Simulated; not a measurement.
Input:

Input:
```yaml
crystal:
  lattice:
    - [3.154317077, 0.0, 0.0]
    - [-1.5771585385, 2.7317187202, 0.0]
    - [0.0, 0.0, 3.5088340208]
  atoms:
    - { symbol: Zr, position: [0.0, 0.0, 0.0] }
    - { symbol: B, position: [0.3333333333, 0.6666666667, 0.5] }
    - { symbol: B, position: [0.6666666667, 0.3333333333, 0.5] }
kpoints:
  mp_grid: { grid: [15, 15, 12] }
basis: { xc_grid: 2 }
hamiltonian:
  xc: pbesol
  pseudopotentials: { paw: { folder: ./paw }, kind: paw }
scf:
  occupations: { method: gaussian, width: 0.05 }
relax:
  f_tol: 0.002
  max_steps: 60
  cell: { stress_tol: 0.03 }
output: { eigenvalues: true }
```

Output (shortened):

```
Pseudopotential: Zr, paw, valence charge 12
Pseudopotential: B, paw, valence charge 3
Functional definition: PBEsol
Crystal: 3 atoms, lattice volume = 30.235 Å³
Basis set: ecut = 420 eV, 563 PW (Γ), exchange–correlation on 48×48×48 points (8 copies of the dense FFT grid, shifted against one another)
Bands: 13, of which v1, the nominal top of the filled ones, is band 9 counted from 1 (8 counted from 0)
Symmetry: 24 space group operations
Space group: P6/mmm (ITA 191), of the structure as read, at distance tolerance 3.1e-5 Å
k-points: 189 of 2700
SCF iter   1: F=—  HF=-4437.739125 eV  |F-HF|=—  |Δ(HF+E_count)|=         —  Δρ=5.50e-2  dr2=1.68e0  ethr=3.10e-3  ⟨swp⟩=5.4  Hψ=12213  notcnv=0
preconditioner: auto → none
SCF iter   2: F=—  HF=-4437.328406 eV  |F-HF|=—  |Δ(HF+E_count)|=   4.11e-1  Δρ=2.49e-2  dr2=3.27e-1  ethr=3.10e-3  ⟨swp⟩=2.6  Hψ=6082  notcnv=0  defer=7
SCF iter   3: F=—  HF=-4437.240913 eV  |F-HF|=—  |Δ(HF+E_count)|=   8.75e-2  Δρ=8.62e-3  dr2=1.22e-2  ethr=1.82e-3  ⟨swp⟩=2.2  Hψ=4684  notcnv=0  defer=6
SCF iter   4: F=—  HF=-4437.243009 eV  |F-HF|=—  |Δ(HF+E_count)|=   2.10e-3  Δρ=1.34e-3  dr2=4.45e-4  ethr=6.77e-5  ⟨swp⟩=2.6  Hψ=4521  notcnv=0  defer=5
SCF iter   5: F=—  HF=-4437.243081 eV  |F-HF|=—  |Δ(HF+E_count)|=   7.20e-5  Δρ=1.38e-4  dr2=4.17e-6  ethr=2.47e-6  ⟨swp⟩=2.3  Hψ=3520  notcnv=0  defer=5
SCF iter   6: F=—  HF=-4437.243077 eV  |F-HF|=—  |Δ(HF+E_count)|=   4.54e-6  Δρ=1.67e-5  dr2=7.76e-8  ethr=5.56e-10  ⟨swp⟩=3.8  Hψ=11600  notcnv=0
SCF iter   7: F=-4437.243077 eV  HF=-4437.243077 eV  |F-HF|=3.17e-10  |Δ(HF+E_count)|=   1.14e-8  Δρ=1.65e-6  dr2=6.10e-10  ethr=4.31e-10  ⟨swp⟩=2.5  Hψ=8196  notcnv=0
SCF 1 converged in 7 iterations: F = -4437.243077 eV  dr2 = 6.10e-10
relax step   1: F+E_penalty+E_count = -4437.24307679 eV  Δ(F+E_penalty+E_count) = +0.000e0 eV  max|allowed force component| = 1.727e-16 eV/Å  Δτ_max = 0.0000 Å  P = -0.021 GPa  Ω = 30.235 Å³  (7 SCF iters, dr2 threshold 1.00e-7 eV, accepted)
Crystal: 3 atoms, lattice volume = 30.221 Å³
iter 1 solved again at ethr=5.60e-9 eV; its pass at ethr=3.10e-3 eV (dr2=1.01e-6 eV) is discarded
SCF iter   1: F=—  HF=-4437.243096 eV  |F-HF|=—  |Δ(HF+E_count)|=         —  Δρ=9.07e-5  dr2=2.21e-6  ethr=5.60e-9  ⟨swp⟩=3.2  Hψ=17777  notcnv=0
preconditioner: auto → none
SCF iter   2: F=—  HF=-4437.243089 eV  |F-HF|=—  |Δ(HF+E_count)|=   6.71e-6  Δρ=3.39e-5  dr2=1.96e-7  ethr=5.60e-9  ⟨swp⟩=2.0  Hψ=3887  notcnv=0
iter 3 did not close the SCF: its close was put off for the readings that it lacked (scf_convergence_deferred on its scf_iter line)
SCF iter   3: F=-4437.243089 eV  HF=-4437.243089 eV  |F-HF|=1.49e-10  |Δ(HF+E_count)|=   4.49e-8  Δρ=7.10e-6  dr2=4.91e-9  ethr=1.09e-9  ⟨swp⟩=2.3  Hψ=3868  notcnv=0
iter 4 did not close the SCF: its close was put off for the readings that it lacked (scf_convergence_deferred on its scf_iter line)
SCF iter   4: F=-4437.243089 eV  HF=-4437.243089 eV  |F-HF|=1.46e-11  |Δ(HF+E_count)|=  2.55e-10  Δρ=7.12e-7  dr2=3.99e-11  ethr=2.73e-11  ⟨swp⟩=1.1  Hψ=2523  notcnv=0
iter 5 did not close the SCF: its close was put off for the readings that it lacked (scf_convergence_deferred on its scf_iter line)
SCF iter   5: F=-4437.243089 eV  HF=-4437.243089 eV  |F-HF|=0.00e0  |Δ(HF+E_count)|=  1.55e-11  Δρ=6.45e-8  dr2=7.60e-13  ethr=1.00e-12  ⟨swp⟩=1.4  Hψ=2557  notcnv=0
SCF iter   6: F=-4437.243089 eV  HF=-4437.243089 eV  |F-HF|=9.09e-13  |Δ(HF+E_count)|=  9.09e-13  Δρ=2.01e-8  dr2=1.08e-13  ethr=1.00e-12  ⟨swp⟩=1.4  Hψ=5803  notcnv=0
SCF 2 converged in 6 iterations: F = -4437.243089 eV  dr2 = 1.08e-13
relax step   2: F+E_penalty+E_count = -4437.24308888 eV  Δ(F+E_penalty+E_count) = -1.209e-5 eV  max|allowed force component| = 1.480e-16 eV/Å  Δτ_max = 0.0000 Å  P = +0.075 GPa  Ω = 30.221 Å³  energy of the carried Pulay correction = +7.037e-6 eV  (6 SCF …
Crystal: 3 atoms, lattice volume = 30.230 Å³
iter 1 solved again at ethr=1.26e-9 eV; its pass at ethr=3.10e-3 eV (dr2=2.27e-7 eV) is discarded
SCF iter   1: F=—  HF=-4437.243096 eV  |F-HF|=—  |Δ(HF+E_count)|=         —  Δρ=3.44e-5  dr2=3.85e-7  ethr=1.26e-9  ⟨swp⟩=3.0  Hψ=17337  notcnv=0
preconditioner: auto → none
iter 2 did not close the SCF: its close was put off for the readings that it lacked (scf_convergence_deferred on its scf_iter line)
SCF iter   2: F=-4437.243090 eV  HF=-4437.243090 eV  |F-HF|=8.00e-9  |Δ(HF+E_count)|=   5.97e-6  Δρ=1.25e-5  dr2=2.57e-8  ethr=1.26e-9  ⟨swp⟩=2.9  Hψ=4059  notcnv=0
iter 3 did not close the SCF: its close was put off for the readings that it lacked (scf_convergence_deferred on its scf_iter line)
SCF iter   3: F=-4437.243090 eV  HF=-4437.243090 eV  |F-HF|=1.03e-10  |Δ(HF+E_count)|=   4.10e-9  Δρ=3.15e-6  dr2=9.71e-10  ethr=1.43e-10  ⟨swp⟩=2.5  Hψ=3611  notcnv=0
iter 4 did not close the SCF: its close was put off for the readings that it lacked (scf_convergence_deferred on its scf_iter line)
SCF iter   4: F=-4437.243090 eV  HF=-4437.243090 eV  |F-HF|=9.09e-13  |Δ(HF+E_count)|=  1.33e-10  Δρ=1.47e-7  dr2=2.53e-12  ethr=5.39e-12  ⟨swp⟩=1.2  Hψ=2651  notcnv=0
iter 5 did not close the SCF: its close was put off for the readings that it lacked (scf_convergence_deferred on its scf_iter line)
SCF iter   5: F=-4437.243090 eV  HF=-4437.243090 eV  |F-HF|=9.09e-13  |Δ(HF+E_count)|=  1.82e-12  Δρ=2.41e-8  dr2=1.04e-13  ethr=1.00e-12  ⟨swp⟩=1.0  Hψ=2457  notcnv=0
SCF iter   6: F=-4437.243090 eV  HF=-4437.243090 eV  |F-HF|=0.00e0  |Δ(HF+E_count)|=  9.09e-13  Δρ=5.04e-9  dr2=2.84e-15  ethr=1.00e-12  ⟨swp⟩=1.0  Hψ=5706  notcnv=0
SCF 3 converged in 6 iterations: F = -4437.243090 eV  dr2 = 2.84e-15
relax step   3: F+E_penalty+E_count = -4437.24309010 eV  Δ(F+E_penalty+E_count) = -1.216e-6 eV  max|allowed force component| = 1.419e-16 eV/Å  Δτ_max = 0.0000 Å  P = +0.011 GPa  Ω = 30.230 Å³  energy of the carried Pulay correction = +2.478e-6 eV  (6 SCF …
Crystal: 3 atoms, lattice volume = 30.230 Å³
iter 1 solved again at ethr=9.02e-8 eV; its pass at ethr=3.10e-3 eV (dr2=1.62e-5 eV) is discarded
SCF iter   1: F=—  HF=-4437.243095 eV  |F-HF|=—  |Δ(HF+E_count)|=         —  Δρ=1.30e-6  dr2=2.13e-10  ethr=9.02e-8  ⟨swp⟩=3.0  Hψ=19164  notcnv=0
preconditioner: auto → none
SCF iter   2: F=—  HF=-4437.243090 eV  |F-HF|=—  |Δ(HF+E_count)|=   5.61e-6  Δρ=8.19e-7  dr2=1.27e-10  ethr=1.18e-12  ⟨swp⟩=3.0  Hψ=5662  notcnv=0
SCF iter   3: F=—  HF=-4437.243090 eV  |F-HF|=—  |Δ(HF+E_count)|=  3.09e-11  Δρ=5.32e-7  dr2=3.72e-11  ethr=1.00e-12  ⟨swp⟩=1.0  Hψ=2457  notcnv=0
iter 4 did not close the SCF: its close was put off for the readings that it lacked (scf_convergence_deferred on its scf_iter line)
SCF iter   4: F=-4437.243090 eV  HF=-4437.243090 eV  |F-HF|=1.09e-11  |Δ(HF+E_count)|=  3.64e-12  Δρ=2.12e-7  dr2=1.04e-11  ethr=1.00e-12  ⟨swp⟩=2.3  Hψ=3903  notcnv=0
iter 5 did not close the SCF: its close was put off for the readings that it lacked (scf_convergence_deferred on its scf_iter line)
SCF iter   5: F=-4437.243090 eV  HF=-4437.243090 eV  |F-HF|=3.64e-12  |Δ(HF+E_count)|=  4.55e-12  Δρ=1.25e-7  dr2=3.48e-12  ethr=1.00e-12  ⟨swp⟩=1.0  Hψ=2457  notcnv=0
iter 6 did not close the SCF: its close was put off for the readings that it lacked (scf_convergence_deferred on its scf_iter line)
SCF iter   6: F=-4437.243090 eV  HF=-4437.243090 eV  |F-HF|=9.09e-13  |Δ(HF+E_count)|=  1.82e-12  Δρ=5.73e-8  dr2=7.06e-13  ethr=1.00e-12  ⟨swp⟩=1.0  Hψ=2457  notcnv=0
iter 7 did not close the SCF: its close was put off for the readings that it lacked (scf_convergence_deferred on its scf_iter line)
SCF iter   7: F=-4437.243090 eV  HF=-4437.243090 eV  |F-HF|=0.00e0  |Δ(HF+E_count)|=    0.00e0  Δρ=2.58e-8  dr2=1.39e-13  ethr=1.00e-12  ⟨swp⟩=1.0  Hψ=2457  notcnv=0
SCF iter   8: F=-4437.243090 eV  HF=-4437.243090 eV  |F-HF|=9.09e-13  |Δ(HF+E_count)|=  9.09e-13  Δρ=9.24e-9  dr2=1.72e-14  ethr=1.00e-12  ⟨swp⟩=2.9  Hψ=7997  notcnv=0
SCF 4 converged in 8 iterations: F = -4437.243090 eV  dr2 = 1.72e-14
relax step   4: F+E_penalty+E_count = -4437.24308960 eV  Δ(F+E_penalty+E_count) = +5.002e-7 eV  max|allowed force component| = 1.604e-16 eV/Å  Δτ_max = 0.0000 Å  P = +0.011 GPa  Ω = 30.230 Å³  stress off target by 1.37e-2 GPa  SCF on the basis re-selected at …
basis re-selected at this cell: Δ(F+E_penalty+E_count) = +5.002e-7 eV, ΔP =  0.000 GPa vs the last step
the relaxation is at rest under the 24 symmetry operations that the run kept from its start: a minimum is not shown …
SCF converged after 8 iterations
Stability not checked: this state was not tested for a lower state beside it, because too few of the mixer's solves of this state at the end of the SCF gave a …
Free energy (F): -4437.243090 eV
Harris-Foulkes:  -4437.243090 eV  (|F-HF|=9.09e-13)
Internal energy: -4437.242767 eV  (E = F + TS)
E sigma→0 (E₀):  -4437.242928 eV
Entropy (-TS):   -0.000322 eV (-0.107 meV/atom)
Fermi energy:    15.929652 eV
--- Per-component energies (eV) ---
  E_band       = -21.714316
  E_kinetic    = 419.465509
  E_local      = -520.724052  (includes V_loc(G=0)·N_el)
  E_nonlocal   = 91.099232
  E_hartree    = 176.398406
  E_xc         = -222.019057
  E_vxc        = -263.583860  (∫ρ·V_xc dr)
  E_paw        = -3060.003050  (= ΣΔE_a)
  E_vpaw       = -100.767945  (= ΣTr[D̂ρ^β])
  E_aug_tail   = -0.000009  (compensation charges beyond the density's cutoff)
  E_ewald      = -1321.654889
  E_core_change = 0.195143  (= ΣΔE_core)
  E_smearing   = -0.000322  (= −TS)
  E_closure    = 0.000000  (closes the sum)
  Σ components = -4437.243090   (vs F -4437.243090, Δ=0.00e0)
  [band-id]    e_kinetic+e_local+e_nonlocal+2·e_hartree+e_vxc+e_vpaw+e_augmentation_tail = -21.714313   (vs E_band -21.714316, Δ=2.86e-6)
--- Forces (eV/Å), atoms counted from 1 ---
  atom   1  Zr     0.00000000     0.00000000     0.00000000
  atom   2  B      0.00000000     0.00000000     0.00000000
  atom   3  B      0.00000000     0.00000000     0.00000000
  max |Σ_I F_I| component: 1.85e-17 eV/Å
--- Stress (GPa, compression-positive) ---
        0.013725       0.000000       0.000000
        0.000000       0.013725       0.000000
        0.000000       0.000000       0.005958
  P = ⅓ Tr σ = 0.0111 GPa (0.111 kbar)
--- Band table (eV; the first three rows and the last of 189) ---
  k-point 0: bands = ["-32.5068", "-10.7451", "-10.1565", "-10.1565", "3.1583", "13.2606", "13.2606", "13.2849", "13.6456", "19.4023", "19.4023", "20.2348", "20.2348"]
  k-point 1: bands = ["-32.5053", "-10.7733", "-10.1546", "-10.1546", "3.2665", "12.5620", "13.3275", "13.3275", "14.3355", "18.8273", "18.8273", "20.0112", "20.0112"]
  k-point 2: bands = ["-32.5013", "-10.8493", "-10.1494", "-10.1494", "3.5760", "11.6517", "13.5261", "13.5261", "15.1717", "17.9643", "17.9643", "19.4209", "19.4209"]
  k-point 188: bands = ["-32.3451", "-10.8488", "-10.7973", "-10.7973", "7.1439", "7.1439", "11.0122", "13.2604", "13.2604", "20.1332", "22.1572", "22.1572", "22.6770"]
--- Relaxed structure (3 steps of the walk, 3 accepted, 1 SCFs on fresh bases) ---
  F+E_penalty+E_count = -4437.24308960 eV   max|allowed force component| = 1.604e-16 eV/Å   (the final SCF, on the basis selected at the relaxed cell)
  cell:  # Å, volume = 30.2296 Å³
    - [3.1548617459060684, 0.0, 0.0]
    - [-1.5774308729530342, 2.732190417382381, 0.0]
    - [0.0, 0.0, 3.5070394947350616]
  atoms:
    - { symbol: Zr, position: [0.0, 0.0, 0.0] }
    - { symbol: B, position: [0.33333333333333337, 0.6666666666666667, 0.5] }
    - { symbol: B, position: [0.6666666666666667, 0.33333333333333337, 0.5] }
```

Cost: around 40 core-seconds (rough) on shared cores.

The PBEsol relaxation kept the symmetry of its start. The run is not spin-polarised. Scalar-relativistic: spin–orbit coupling is off unless named, which matters more the heavier the elements.

Potentials: the earlier of the program's two PAW sets. The files were generated under PBE; for other functionals the program regenerates the frozen cores, and for LDA and PBEsol the local potential too.

The program is a plane-wave DFT code.
